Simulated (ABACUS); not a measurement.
# Checks by hand on TiSi2 (Cmcm, 6 atoms in the cell; from Materials Project mp-1077503)

```xyz
6
Lattice="1.7651 -6.7593 0.0000 1.7651 6.7593 0.0000 0.0000 0.0000 3.5652" Properties=species:S:1:pos:R:3 pbc="T T T"
Ti     1.7651    -5.3652     2.6739
Ti     1.7651     5.3652     0.8913
Si     1.7651    -0.7875     2.6739
Si     1.7651     0.7875     0.8913
Si     1.7651     3.3838     2.6739
Si     1.7651    -3.3838     0.8913
```

Level of theory: PBE, numerical atomic orbitals DZP (confined pseudo-atomic orbitals with Gaussian additions; energy shift 0.01 Ry), PseudoDojo 0.5 standard norm-conserving PBE (tails mended) pseudopotentials (ABACUS).

Main settings: basis = DZP numerical atomic orbitals, energy shift 0.01 Ry; KPT = Gamma 10 10 9 0 0 0; basis_type = lcao; ecutwfc = 100 Ry; smearing_method = fd; smearing_sigma = 0.00999582 Ry; potentials = PseudoDojo 0.5 standard norm-conserving PBE (tails mended); symmetry = 1.

The atom-centred basis is finite, which shifts total energies, pressures and forces against plane waves. The structure comes from a collection of computed structures, made at another level of theory; the collection holds predicted forms beside known ones.

With Fermi-Dirac occupations of width kT = 0.1360 eV the run gave E = -3693.5064 eV and F = E − TS = -3693.6100 eV for the cell.

Task: Extrapolate the energy to zero width, and estimate the density of states at the Fermi level.

Result: TS = E − F = 0.1036 eV. To second order in the width E rises and F falls by the same amount, so E(0) ≈ (E + F)/2 = -3693.5582 eV. The Sommerfeld expansion gives TS = (π²/3) g (kT)², so g ≈ 3 × 0.1036/(π² × 0.1360²) = 1.70 states/eV for the cell, 0.28 an atom (both spins). This g is a mean over a few kT around the Fermi level on this mesh. It implies a bare coefficient γ = (π²/3) k_B² g = 2.357 × 0.28 = 0.7 mJ/(mol K²) for a mole of atoms, without any enhancement by phonons or spin fluctuations.

The atomic orbitals were generated for these runs; they are not ABACUS's published sets and were checked against plane waves on a few crystals only.

“Tails mended”: in these copies of the files the far tail of each local potential was reset to the Coulomb form.
